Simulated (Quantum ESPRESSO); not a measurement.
```cif
data_OZn
_chemical_formula_sum 'O1 Zn1'
_space_group_name_H-M_alt 'P 1'
_space_group_IT_number 1
_cell_length_a 3.27675
_cell_length_b 3.27675
_cell_length_c 3.27675
_cell_angle_alpha 60.000
_cell_angle_beta 60.000
_cell_angle_gamma 60.000
loop_
_space_group_symop_operation_xyz
  'x, y, z'
loop_
_atom_site_label
_atom_site_type_symbol
_atom_site_fract_x
_atom_site_fract_y
_atom_site_fract_z
_atom_site_occupancy
O1 O 0.25000 0.25000 0.25000 1
Zn1 Zn 0.00000 0.00000 0.00000 1
```

The PBEsol cell relaxed from Materials Project entry mp-1986 was given an isotropic strain of +2 % on all lattice vectors, and the atoms were relaxed again.

### Question
What does norm-conserving PBEsol (Quantum ESPRESSO, 84 Ry, scalar-relativistic) give for the electronic structure near the Fermi level?

### Answer
The PBEsol gap is direct, 0.58 eV at Γ. 

This is not the ordinary phase of the substance.
